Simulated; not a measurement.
antiAuCu3-structured Ac3Hg

Method: PBEsol, scalar-relativistic; no spin polarisation; PAW, 600 eV, 6×6×6 k-mesh, Gaussian smearing of 0.05 eV; PAW files: the program's generated set soft_2.

```
Ac Hg
1.0
     5.20703    0.00000    0.00000
     0.00000    5.20703    0.00000
     0.00000    0.00000    5.20703
Ac Hg
3 1
Direct
  0.00000 0.50000 0.50000
  0.50000 0.50000 0.00000
  0.50000 0.00000 0.50000
  0.00000 0.00000 0.00000
```

The cell came from substitution into a structure type; no database entry of this phase was matched, which doesn't show that none exists.

The cell has space group Pm-3m (read at 0.01 Å). In it the stress is 0.00, 0.00, 0.00, 0.00, 0.00, 0.00 GPa and the largest force component 0.000 eV/Å. Each change below starts from this cell, without further relaxation. Stress is in GPa, positive in compression, in the order xx, yy, zz, yz, xz, xy; energies are counted from the cell above and are free energies with the smearing's entropy, which match forces and stress in a metal.

Problem. What stress follows from an engineering strain of 1 % in yz, atoms carried along?

Solution. 0.00, 0.00, 0.00, -0.10, 0.00, 0.00 GPa; the energy changes by 0.4 meV per cell.
The change of the stress over the strain gives a clamped-atom stiffness of about 10.2 GPa for this component.

1 move too small to change the energy by 0.15 meV is left out.

No spin–orbit coupling, a notable omission for heavy elements.

Timing: of two timed runs behind this (PBEsol single point; inputs of 4 atoms), the shorter needed 26 s of wall time and the longer 43 s, on 4 threads (processor not recorded). The program was a development build.
